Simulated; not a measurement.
## Ge: one structure

```
CELL_PARAMETERS angstrom
     -3.52601     3.52601     2.03594
      3.52601    -3.52601     2.03594
      3.52601     3.52601    -2.03594
ATOMIC_POSITIONS crystal
  Ge 0.17852 0.17852 0.35704
  Ge 0.17852 0.82148 0.00000
  Ge 0.82148 0.17852 0.00000
  Ge 0.82148 0.82148 0.64296
```

Question: Give the reciprocal lattice vectors (with 2π) and the volume of the Brillouin zone.

Answer: rows in 1/Å:
```
0.0000  0.8910  1.5431
0.8910  0.0000  1.5431
0.8910  0.8910  0.0000
```

Zone volume 2.450 Å⁻³.

Question: Reduce the Γ-centred 6×6×6 Monkhorst–Pack mesh by symmetry and time reversal: how many points are left?

Answer: 30 of 216.

The structure was relaxed: PBE, not spin-polarised, no dispersion term. These elements were put into this structure type; it need not be a real phase. (spglib and pymatgen; tolerance 0.01 Å.)
